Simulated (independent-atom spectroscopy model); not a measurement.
**AlTlS₂O₈: calculated X-ray and electron spectroscopy data**

Density 3.935 g/cm³ (from a DFT-relaxed cell); formula mass 424 g/mol; mass fractions Al 6.4 %, Tl 48.3 %, S 15.1 %, O 30.2 %.

**Electron mean free paths.** Calculated: TPP-2M for λ, Dirac partial waves of free atoms for elastic scattering, and the effective attenuation length L = λ(1 − 0.738 ω), ω being the single-scattering albedo. The TPP-2M gap parameter is set to 0, which shortens the paths if the solid is an insulator. Both formulas are extrapolated above 2 keV.

TPP-2M valence count per formula unit: 66; free-electron plasmon energy 22.6 eV.

```
energy (eV)  inelastic λ (nm)  elastic (nm)  transport (nm)  albedo  attenuation length (nm)
        200             0.702         0.562            1.76   0.285                    0.554
        500              1.25          1.00            4.91   0.203                     1.06
        885              1.90          1.46            9.49   0.167                     1.66
       1000              2.08          1.58            10.9   0.160                     1.84
       1400              2.70          1.98            16.7   0.139                     2.42
       3000              4.98          3.40            46.1   0.097                     4.62
       6840              9.89          6.30             153   0.061                     9.44
      10000              13.6          8.39             269   0.048                     13.2
```

**Photoelectron survey.** Simulated without chemical shifts from Dirac-Slater cross sections, dipole angular factors and TPP-2M paths; analyser transmission is flat. The TPP-2M gap parameter is set to 0, which shortens the paths if the solid is an insulator. Listed are full shells bound by more than 14 eV, with kinetic energy above 150 eV and area above 1 % of the strongest (a doublet is listed only if both partners pass the cuts on binding and kinetic energy, and then whole if its stronger partner passes 1 %); Auger lines and the 2s levels of N, O and F are left out, and shallow levels are bands in real solids.

Conditions: photon energy 1486.7 eV, 54.7° between source and analyser.

```csv
binding energy (eV),assignment,relative intensity
72.6,Al 2p,3.1
73.5,Tl 5p3/2,7.3
94.6,Tl 5p1/2,2.9
117.8,Al 2s,4.3
117.8,Tl 4f7/2,65.2
122.2,Tl 4f5/2,51.2
136.0,Tl 5s,2.9
162.5,S 2p3/2,12.1
163.6,S 2p1/2,6.2
230.9,S 2s,15.3
385.0,Tl 4d5/2,60.5
405.7,Tl 4d3/2,40.7
532.0,O 1s,100.0
609.5,Tl 4p3/2,25.3
720.5,Tl 4p1/2,7.8
846.2,Tl 4s,6.4
```
